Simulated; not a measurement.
Starting cell, TiS$_{2}$ (CdI2 type):

```xyz
3
Lattice="3.3606 0.0000 0.0000 -1.6803 2.9104 0.0000 0.0000 0.0000 5.5224" Properties=species:S:1:pos:R:3 pbc="T T T"
Ti     0.0000     0.0000     0.0000
S      0.0000     1.9402     1.4279
S      1.6803     0.9701     4.0945
```

In this cell atom 2 (S, nearest neighbour Ti at 2.409 Å; its periodic images, 3.4 Å or more away, move with it) is moved by u·(1.000, 0.000, 0.000) + v·(0.000, 1.000, 0.000); the rest is frozen.

These are PBE-D3(BJ) (plane waves to 420 eV, PAW, scalar-relativistic) values and carry that method's errors. k mesh 13×13×7 (Γ-centred), Fermi-Dirac smearing 0.05 eV. E stands for the smeared free energy. With partly filled bands, energies and forces of such displacements shift with the k mesh and the smearing. At this level the bands of TiS2 touch or barely overlap. TiS2 is run without spin polarisation. TiS2 was relaxed with its symmetry unable to fall. ΔE is measured from the undisplaced structure. Axes are in Å.

### Question
Estimate the ΔE (meV/cell) for all points of the grid u = -0.360, -0.240, -0.120, 0.000, 0.120, 0.240, 0.360 by v = -0.360, -0.240, -0.120, 0.000, 0.120, 0.240, 0.360.

### Answer
ΔE (meV/cell), with u across and v down:

| v \ u | -0.360 | -0.240 | -0.120 | 0.000 | 0.120 | 0.240 | 0.360 |
|---|---|---|---|---|---|---|---|
| -0.360 | 427 | 384 | 360 | 352 | 360 | 384 | 427 |
| -0.240 | 284 | 204 | 157 | 142 | 157 | 204 | 284 |
| -0.120 | 241 | 124 | 55 | 33 | 55 | 124 | 241 |
| 0.000 | 278 | 121 | 30 | 0 | 30 | 121 | 278 |
| 0.120 | 382 | 181 | 65 | 28 | 65 | 181 | 382 |
| 0.240 | 539 | 289 | 147 | 101 | 147 | 289 | 539 |
| 0.360 | 735 | 434 | 262 | 207 | 262 | 434 | 735 |

(For displaced atoms, the force is minus the slope of the energy, and its curvature is a force constant, which sets phonon frequencies.)
